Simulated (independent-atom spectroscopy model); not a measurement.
**CS₁₄: X-ray fluorescence**

Material: CS₁₄, density 2.017 g/cm³ (from a cell in the Crystallography Open Database). Calculated with the Sherman equation for a thick sample under monochromatic light: primary fluorescence only, ideal detector. Only a fixed set of main lines is modelled (Kα, Kβ; from Sc Lℓ, Lη, Lα, Lβ1-4,6,15, Lγ1-3; from Gd Mα and Mβ, which are rough), and Siegbahn partners within 80 eV are merged at their weighted mean. Lines under 1 keV or 0.3 % are left out.

Conditions: 40 keV photons, incidence 45°, take-off 45° from the surface.

```
energy (keV)  assignment  relative intensity  depth (μm)
       2.307     S Kα1,2               100.0          13
       2.464     S Kβ1,3                 7.4          16
```

The depth is the 1/e sampling depth of each line in this geometry.

No peak is listed for C: its lines are not excited, lie outside the range or fall under the cut.
